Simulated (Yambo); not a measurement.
Yambo run on a free-standing BiSb monolayer (symmetry P3m1, slab cell 14.6 Å high). The wavefunctions are PBE (stringent potentials; Quantum ESPRESSO, PseudoDojo norm-conserving, 100 Ry, no spin-orbit coupling) ones on a 6×6×1 mesh (23 occupied bands); a = b = 4.1664 Å, c = 14.6000 Å, α = β = 90.00°, γ = 120.00°.

Yambo input:

```
rim_cut
gw0
dyson
el_el_corr
HF_and_locXC
ppa
em1d
rim_w
RandQpts= 1000000
RandGvec= 2 Ry
CUTGeo= "slab z"
EXXRLvcs= 100 Ry
VXCRLvcs= 400 Ry
Chimod= "HARTREE"
% BndsRnXp
 9 | 170 |
%
NGsBlkXp= 8 Ry
% LongDrXp
 1.0 | 1.0 | 0.0 |
%
RandGvecW= 806 mRy
PPAPntXp= 27.2114 eV
% GbndRnge
 1 | 95 |
%
GTermKind= "BG"
DysSolver= "n"
ExtendOut
% QPkrange
 1 | 1 | 23 | 24 |
%
```

k points by index: 1 = Γ.

The o-*.qp file then holds:

```
#    K-point    Band    Eo [eV]    E [eV]    E-Eo [eV]    Vxc [eV]    Vnlxc [eV]    Sc|Eo [eV]    Sc|E [eV]    dSc/dw|Eo [eV]    Re(Z)    Im(Z)
#
    1    23    0.000000    -0.439699    -0.439699    -12.62364    -13.51259    0.273299    0.449251    -10.87208    0.714453    -0.006900
    1    24    1.055962    1.405369    0.349406    -10.78335    -7.694108    -2.604473    -2.739841    -10.51629    0.721180    -0.007496
```
(The two width columns are left out.) Convergence of these settings isn't established.

Geometry relaxed with PBEsol.

This is a model layer cut from the bulk structure; whether it is stable on its own was not checked.
